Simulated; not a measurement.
## Two states of MnCl$_{2}$

```xyz
6
Lattice="5.9952 0.0000 0.0000 0.0000 5.9952 0.0000 0.0000 0.0000 3.9410" Properties=species:S:1:pos:R:3 pbc="T T T"
Mn    0.0000    0.0000    0.0000
Mn    2.9976    2.9976    1.9705
Cl    1.8225    1.8225    0.0000
Cl    4.1727    4.1727    0.0000
Cl    4.8202    1.1751    1.9705
Cl    1.1751    4.8202    1.9705
```

Single point with r2SCAN. Cutoff 500 eV, PAW datasets, 4×4×6 Γ-centred k mesh, fermi-dirac filling (width 0.0101 eV).

State A: Mn1 up, Mn2 up (collinear spin). State B: Mn1 up, Mn2 down (collinear spin).

**Question.** Which state is lower, and how do they differ?

**Answer.** State B is lower by 13.1 meV an atom at zero smearing.

```tsv
state	free energy (meV/atom)	largest moment in a small sphere (μB)	net moment (μB/cell)	gap on mesh (eV)	pressure (GPa)	largest force (eV/Å)
A	13.1	4.52	10.00	2.75	-2.1	0.01
B	0.0	4.48	0.00	3.26	-2.6	0.01
```

Origin: a known structure type with other elements, at an estimated volume, so it need not be a known compound.

Run times: of two timed runs behind this (inputs of 6 atoms), the shorter took 60 s of wall time and the longer 99 s, on one thread (processor not recorded). The program was a development build.
